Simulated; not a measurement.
BAsO$_{4}$ in space group I-4 (No. 82; As on 2a, B on 2c, O on 8g) is relaxed with plane-wave PAW PBE. What lattice parameters of the conventional cell result?

a = 4.575 Å, c = 6.865 Å.

Give the free coordinates with the occupied sites.

In one choice of origin and axes:

```json
[
 {"atom": "As", "site": "2a", "symmetry": "-4..", "x": "0.0000", "y": "0.0000", "z": "0.0000"},
 {"atom": "B", "site": "2c", "symmetry": "-4..", "x": "0.0000", "y": "0.5000", "z": "0.2500"},
 {"atom": "O", "site": "8g", "symmetry": "1", "x": "0.1541", "y": "0.2762", "z": "0.1330"}
]
```

Is it a metal or does it have a gap at this level?

A gap of 4.45 eV, indirect.

The workflow started from an entry of the Crystallography Open Database (COD), which files this formula under 2 space groups. Whether it is the stable phase at ambient conditions was not checked. Symmetry was held in the PBE relaxation; its stability against distortions is not shown here. Spin–orbit coupling is left out wherever it is not named.

Potentials: the later of the program's two PAW sets.
